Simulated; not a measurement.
According to r²SCAN (plane waves, PAW), NbSi2 in the hexagonal phase (P6_422; Nb on 3c, Si on 6i) relaxes to a = 4.797 Å, c = 6.578 Å. Its formation energy from the elements is -0.53 eV/atom, with no fitted shifts.

Electronic character: metallic (no gap).

The first step of the workflow began from a Materials Project structure, measured or hypothetical; the Crystallography Open Database files this formula in space group No. 181, but the cells were not matched. Its standing as an ambient phase is unchecked. Symmetry was held in the r²SCAN relaxation; whether a distortion lowers the energy is not shown. The run is not spin-polarised. The references are the lowest solids computed at this level, not always the standard phases. Spin–orbit coupling is left out wherever it is not named.

Potentials: the earlier of the program's two PAW sets. The files were generated under PBE; for other functionals the program regenerates the frozen cores, and for LDA and PBEsol the local potential too.
